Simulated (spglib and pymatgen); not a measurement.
```cif
data_Au4S2
_chemical_formula_sum 'S2 Au4'
_space_group_name_H-M_alt 'Pn-3m :1'
_space_group_IT_number 224
_space_group_name_Hall 'P 4n 2 3 -1n'
_cell_length_a 5.27398
_cell_length_b 5.27398
_cell_length_c 5.27398
_cell_angle_alpha 90.000
_cell_angle_beta 90.000
_cell_angle_gamma 90.000
loop_
_atom_site_label
_atom_site_type_symbol
_atom_site_symmetry_multiplicity
_atom_site_Wyckoff_symbol
_atom_site_fract_x
_atom_site_fract_y
_atom_site_fract_z
_atom_site_occupancy
S1 S 2 a 0.00000 0.00000 0.00000 1
Au1 Au 4 c 0.75000 0.75000 0.75000 1
```

Compute the powder pattern for Cu Kα radiation (λ = 1.54184 Å).

Simulated powder pattern, Cu Kα, λ = 1.54184 Å (kinematic, ideal powder, no thermal factors, no anomalous dispersion; the 30 strongest lines at most, above 1 %, up to 2θ = 90°):

```tsv
2θ (°)	d (Å)	I/Imax (%)	hkl
23.86	3.729	2.0	(110)
29.33	3.045	100	(111)
34.00	2.637	43	(200)
48.84	1.865	44	(220)
58.00	1.590	45	(311)
60.84	1.522	11	(222)
71.56	1.318	7.1	(400)
79.16	1.210	19	(331)
81.64	1.179	15	(420)
```

Structure: Materials Project mp-947, relaxed with DFT. By spglib and pymatgen, symprec 0.01 Å.
